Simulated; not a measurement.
A starting guess for AlCrB:

```
CELL_PARAMETERS angstrom
      1.58630    -6.91250     0.00000
      1.58630     6.91250     0.00000
      0.00000     0.00000     3.06450
ATOMIC_POSITIONS crystal
  Al 0.69871 0.30129 0.25000
  Al 0.30129 0.69871 0.75000
  B  0.46636 0.53364 0.75000
  B  0.53364 0.46636 0.25000
  Cr 0.08953 0.91047 0.75000
  Cr 0.91047 0.08953 0.25000
```

Spin-polarised; directions of the starting spins, atom by atom: 0 0 0 0 ↑ ↑.

Task: What pressure and largest force component does DFT-PBE with PAW potentials find here?

Result: -16.4 GPa and 1.11 eV/Å.

Task: Cell and atoms are relaxed under the start's symmetry. What changes?

Result: The volume shrinks by 7.9 % and the energy changes by -84 meV/atom; space group Cmcm. Structure at the end of this first relaxation, on a coarse k-mesh:
```
CELL_PARAMETERS angstrom
      1.50060    -6.94530     0.00000
      1.50060     6.94530     0.00000
      0.00000     0.00000     2.96856
ATOMIC_POSITIONS crystal
  Al 0.69135 0.30865 0.25000
  Al 0.30865 0.69135 0.75000
  B  0.46763 0.53237 0.75000
  B  0.53237 0.46763 0.25000
  Cr 0.08388 0.91612 0.75000
  Cr 0.91612 0.08388 0.25000
```

The start of the workflow was typed in or built on a structure type; neither database checked (COD, Materials Project) lists it. Whether it is the stable phase at ambient conditions was not checked. The cell was relaxed with PBE under the symmetry of its start; its stability against distortions is not shown here. The workflow began spin-polarised and lost its moments.

Potentials: the later of the program's two PAW sets.
